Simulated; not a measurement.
BeTe (zinc blende, space group No. 216) under volume change, LDA in a plane-wave PAW code, scaled uniformly.

```tsv
V (Å³/atom)	E − E(relaxed) (meV/atom)	P (GPa)
19.493	40.5	7.26
20.135	17.1	4.47
20.778	4.1	2.07
21.421	0.0	0.01
22.063	3.6	-1.77
22.706	13.9	-3.30
23.348	29.8	-4.62
```

### Question
What does a third-order Birch–Murnaghan fit give for V₀, B₀ and B′?

### Answer
V₀ = 21.42 Å³/atom, B₀ = 63.7 GPa, B′ = 4.0.

Space group F-43m (zinc blende). Symmetry was held in the LDA relaxation. Spin–orbit coupling is left out wherever it is not named.

Potentials: the earlier of the program's two PAW sets. The files were generated under PBE; for other functionals the program regenerates the frozen cores, and for LDA and PBEsol the local potential too.
